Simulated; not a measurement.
A geometry of ScF$_{3}$ away from equilibrium: step 2 of the relaxation of a relaxed ScF3 cell, doubled along one cell vector, shaken by Gaussian noise of σ = 0.08 Å a coordinate. Computed with PBEsol (plane waves to 420 eV, PAW, scalar-relativistic). Γ-centred k-mesh 7×7×4 on the run's cell (coarser than for final values), Fermi–Dirac smearing 0.05 eV.

```xyz
8
Lattice="3.3249 0.0052 -0.0026 0.0052 3.3286 0.0101 -0.0052 0.0201 6.5996" Properties=species:S:1:pos:R:3:forces:R:3 pbc="T T T" free_energy=-9034.542 pressure_GPa=4.1
F      1.5738     1.6125    -0.0454   -0.1195   -0.1067    0.1192
F      1.6472     1.6765     3.2713    0.1389    0.1827   -0.1940
F     -0.0626     1.7792     1.6007    0.5775   -0.0960   -0.5132
F      0.0120     1.7214     4.8181    0.1818   -0.2642    0.2254
F      1.6779     0.0401     1.6438   -0.1634    0.1530   -0.3620
F      1.7578     0.0150     4.9757    0.0134    0.1126   -0.0460
Sc     0.0007     0.1260     0.0940    0.0294    0.4622    0.3963
Sc    -0.1810    -0.1028     3.3737   -0.6580   -0.4435    0.3744
```

Positions in Å, forces in eV/Å, free energy of the cell in eV (comparable only within this code, potentials and settings). Largest force: 0.88 eV/Å, on Sc8 (atoms numbered as listed); the geometry lies 0.61 eV/atom above the end of its relaxation.

No spin polarisation in the result. Without a van der Waals term the distances between weakly bound units are poorly fixed.

The end of the path is a generated cell of ScF3: the first start was made by placing the elements on the sites of a structure type, and the end was not matched to a known phase here, so it may be hypothetical.
